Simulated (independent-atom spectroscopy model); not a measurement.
Calculated: angle-resolved photoelectron peak ratio of a uniform film on a substrate, with effective attenuation lengths from TPP-2M inelastic mean free paths (nominal band gaps) corrected for elastic scattering by the single-scattering albedo, Dirac-Hartree-Slater cross sections, magic-angle geometry in the dipole approximation. Angles are from the surface normal. Film GaP (3.66 g/cm³) on Si (2.33 g/cm³), photon energy 1486.7 eV, peaks Ga 2p3/2 (film) and Si 2s (substrate).

Attenuation lengths: 0.897 nm for the film peak in the film, 2.56 nm for the substrate peak in the film and 2.75 nm in the substrate.

Problem. The model is R = R∞·[1 − exp(−d/(L_f cos θ))]/exp(−d/(L_s cos θ)), with L_f and L_s the lengths of the film and substrate peaks in the film, and R∞ = 3.186 the ratio of the two bulk signals. How thick is the film?

```tsv
emission angle (°)	film/substrate ratio
0	7.21
10	7.34
20	7.74
30	8.51
40	9.92
45	11.0
50	12.6
55	15.1
```

Solution. d = 2.3 nm. At normal emission 1 − exp(−d/L_f) = 0.923 and exp(−d/L_s) = 0.408, which gives R ≈ 7.21.
